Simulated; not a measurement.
MoN:
Space group P6₃mc (No. 186); a = b = 5.6517 Å, c = 5.5876 Å, α = β = 90.00°, γ = 120.00°

```json
[
 {"atom": "N", "site": "2b", "symmetry": "3m.", "x": "0.6667", "y": "0.3333", "z": "0.3240"},
 {"atom": "Mo", "site": "2a", "symmetry": "3m.", "x": "0.0000", "y": "0.0000", "z": "0.0609"},
 {"atom": "Mo", "site": "6c", "symmetry": ".m.", "x": "0.5099", "y": "0.0198", "z": "0.0546"},
 {"atom": "N", "site": "6c", "symmetry": ".m.", "x": "0.1666", "y": "0.3331", "z": "0.2998"}
]
```

Relaxed at zero pressure with plane-wave PAW LDA.

**Question.** The volume is lowered by 6 % and shape and atoms relax at that volume. What pressure results, and how do the axes share the change?

**Answer.** 27.1 GPa; a -2.4 %, b -2.4 %, c -1.3 %; the energy rises by 46 meV/atom.

**Question.** Give the new structure.

**Answer.** 
Space group P6₃mc (No. 186); a = 5.516 Å, b = 5.516 Å, c = 5.515 Å, α = 90.00°, β = 90.00°, γ = 120.00°

| atom | site | symmetry | x | y | z |
|---|---|---|---|---|---|
| N | 2b | 3m. | 0.6667 | 0.3333 | 0.3212 |
| Mo | 2a | 3m. | 0.0000 | 0.0000 | 0.0585 |
| Mo | 6c | .m. | 0.5072 | 0.0145 | 0.0553 |
| N | 6c | .m. | 0.1667 | 0.3334 | 0.3008 |

The phase is kept; no other phase was compared at this pressure.

Space group P6_3mc. The workflow started from an entry of the Crystallography Open Database (COD). Its standing as an ambient phase is unchecked. The cell was relaxed with LDA under the symmetry of its start; its stability against distortions is not shown here. The run is not spin-polarised.

Potentials: the later of the program's two PAW sets.
